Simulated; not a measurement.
In LDA in a plane-wave PAW code, S in the monoclinic phase (P2/c; Pearson symbol mP32) relaxes to a = 7.867 Å, b = 12.798 Å, c = 8.626 Å, β = 121.9°. S on 4g has 2 nearest neighbours from 2.05 Å (bent); S on 4g has 2 nearest neighbours from 2.05 Å (bent); S on 4g has 2 nearest neighbours from 2.05 Å (bent); S on 4g has 2 nearest neighbours from 2.05 Å (bent).

It is gapped at this level: 1.71 eV (smallest direct gap 1.72 eV).

The first step of the workflow began from a Materials Project structure, measured or hypothetical; the Crystallography Open Database files this formula in space group No. 13, but the cells were not matched. It is not the phase usual at ambient conditions (space group No. 70). The LDA relaxation kept the symmetry of its start; whether a distortion lowers the energy is not shown. A crystal of weakly bound molecules computed without a dispersion correction: the cell and the soft elastic constants depend strongly on that.

Potentials: the later of the program's two PAW sets.
